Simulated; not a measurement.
input.yaml:

```yaml
crystal:
  lattice:
    - [5.1771406603, 0.0, 0.0]
    - [0.0, 10.3542813206, 0.0]
    - [0.0, 0.0, 5.1771406603]
  atoms:
    - { symbol: Ra, position: [-0.0395257328, -0.0004147803, -0.0260213614] }
    - { symbol: Hg, position: [-0.0140199795, 0.2375495249, 0.4911047909] }
    - { symbol: Hg, position: [0.5259532723, 0.2491654731, -0.0169318707] }
    - { symbol: Hg, position: [0.5207201506, 0.023445441, 0.5081091914] }
    - { symbol: Ra, position: [-0.0308157743, 0.5019381902, -0.0062797554] }
    - { symbol: Hg, position: [0.0140167224, 0.7288572367, 0.5288536016] }
    - { symbol: Hg, position: [0.5183608697, 0.7534800579, -0.0395851603] }
    - { symbol: Hg, position: [0.5311780232, 0.5086010903, 0.4318771926] }
basis:
  ecutwfc: 600
  ecutrho_ratio: 5
kpoints:
  mp_grid: { grid: [5, 3, 5] }
hamiltonian:
  xc: pbe
scf:
  occupations: { method: gaussian, width: 0.05 }
output:
  forces: true
  stress: true
  eigenvalues: true
relax:
  f_tol: 0.02
  max_steps: 80
  cell: { stress_tol: 0.2, fix: [volume] }
```

Launched as:
```sh
dft run input.yaml --threads 2 --pin off --max-ram 2662MiB --backend cpu --events-out ev --progress --plain --runs-dir out
```

The cell came from substitution into a structure type; no database entry of this phase was matched, which doesn't show that none exists.

Task: What will the run give?

Result: Energy lowered by 67.6 meV/atom, pressure 0.1 GPa, gap on the mesh zero (metallic) (PBE, scalar-relativistic).

The output:

```
Pseudopotentials: kind: paw
Pseudopotential: Ra, paw, valence charge 20, recommended cutoff 540 eV (normal), Ra.paw
Pseudopotential: Hg, paw, valence charge 20, recommended cutoff 420 eV (normal), Hg.paw
Crystal: 8 atoms, lattice volume = 277.524 Å³
Basis set: ecut = 600 eV, 9261 PW (Γ), exchange–correlation on 96×192×96 points (8 copies of the dense FFT grid, shifted against one another)
Bands: 96, of which v1, the nominal top of the filled ones, is band 80 counted from 1 (79 counted from 0)
Symmetry: 1 space group operations
Space group: P1 (ITA 1), of the structure as read, at distance tolerance 6.5e-5 Å
k-points: 38 of 75 (time reversal used)
Initial density: superposition of atomic densities (chi_scale 0.1, normalization cell, long waves kept (reshape's long-wave potential 0.02 eV rms))
Initial wavefunctions: pseudopotential atomic-orbital guess
Functional: x = pbe(κ = 0.804, μ = 0.21951), c = pbe(β = 0.06672)
```

SCF trace (energy estimate counted from the last row; the run made several SCF loops, for ionic steps, more bands or searches for a lower state, numbered loop.iteration):
| iteration | ΔE (eV) | density residual (eV) |
| --- | --- | --- |
| 1.1 | -11.056 | 3.57e1 |
| 1.2 | -5.633 | 1.97e1 |
| 1.3 | 0.268 | 1.39e0 |
| 1.4 | 0.501 | 3.11e-1 |
| 1.5 | 0.532 | 4.68e-2 |
| 1.6 | 0.542 | 3.76e-3 |
| 1.7 | 0.541 | 3.33e-4 |
| 1.8 | 0.541 | 7.43e-5 |
| 1.9 | 0.541 | 7.54e-6 |
| 1.10 | 0.541 | 6.89e-7 |
| 1.11 | 0.541 | 2.01e-7 |
| 1.12 | 0.541 | 2.30e-8 |
| 2.1 | 3.2e-03 | 6.02e-1 |
| … | … | … |
| 12.3 | 0.000 | 5.64e-8 |
| 12.4 | 0.000 | 2.02e-8 |
| 12.5 | 0.000 | 5.16e-9 |
| 12.6 | 0.000 | 3.28e-10 |

```
SCF converged after 6 iterations
Free energy (F): -113599.870986 eV
E sigma→0 (E₀):  -113599.867031 eV
Entropy (-TS):   -0.007910 eV (-0.989 meV/atom)
Fermi energy:    11.334492 eV
--- Per-component energies (eV) ---
  E_band       = -3900.122533
  E_kinetic    = 4276.933885
  E_local      = -24546.619884  (includes V_loc(G=0)·N_el)
  E_nonlocal   = 1400.059361
  E_hartree    = 10217.793544
  E_xc         = -2520.879882
  E_vxc        = -1964.837640  (∫ρ·V_xc dr)
  E_paw        = -82525.347590  (= ΣΔE_a)
  E_vpaw       = -3501.248067  (= ΣTr[D̂ρ^β])
  E_aug_tail   = 0.000812  (compensation charges beyond the density's cutoff)
  E_ewald      = -19901.803321
  E_smearing   = -0.007910  (= −TS)
--- Forces (eV/Å), atoms counted from 1 ---
  atom   1  Ra     0.00003027     0.01149319     0.00237109
  atom   2  Hg    -0.00064539     0.00052766    -0.00118283
  atom   3  Hg     0.00244590    -0.00108722     0.00271869
  atom   4  Hg    -0.00103298     0.00225168    -0.00403252
  atom   5  Ra     0.00049475    -0.01074658     0.00511083
  atom   6  Hg    -0.00010554     0.00040948     0.00537917
  atom   7  Hg     0.00028365    -0.00111947    -0.00772739
  atom   8  Hg    -0.00147034    -0.00172853    -0.00263614
--- Stress (GPa, compression-positive) ---
        0.045276       0.000382       0.000918
        0.000382       0.052008      -0.000824
        0.000918      -0.000824       0.106425
  P = ⅓ Tr σ = 0.0679 GPa (0.679 kbar)
--- Relaxed structure (11 steps of the walk, 10 accepted, 1 SCFs on fresh bases) ---
  F+E_penalty+E_count = -113599.87098587 eV   max|allowed force component| = 1.149e-2 eV/Å   (the final SCF, on the basis selected at the relaxed cell)
  cell:  # Å, volume = 277.5236 Å³
    - [4.99170, -0.00008, 0.00849]
    - [-0.00016, 10.26989, 0.00077]
    - [0.00849, 0.00039, 5.41361]
  atoms:
    - { symbol: Ra, position: [0.00262, -0.00551, 0.00807] }
    - { symbol: Hg, position: [0.00321, 0.25031, 0.50421] }
    - { symbol: Hg, position: [0.50226, 0.25035, 0.02109] }
    - { symbol: Hg, position: [0.50309, 0.05833, 0.51648] }
    - { symbol: Ra, position: [0.00259, 0.50612, 0.00731] }
    - { symbol: Hg, position: [0.00532, 0.75012, 0.48781] }
    - { symbol: Hg, position: [0.50363, 0.75051, -0.18946] }
    - { symbol: Hg, position: [0.50314, 0.44239, 0.51561] }
```

Absolute energies hang on the potentials; compare differences alone.

Scalar-relativistic only: spin–orbit splittings of the heavy atoms' levels are missing. The k-mesh is coarse, so small energy differences aren't converged.

Time and hardware: the PBE fixed-volume relaxation behind this (8 atoms in its input) took 40 min (wall time) on 2 threads (processor not recorded). The program was a development build.
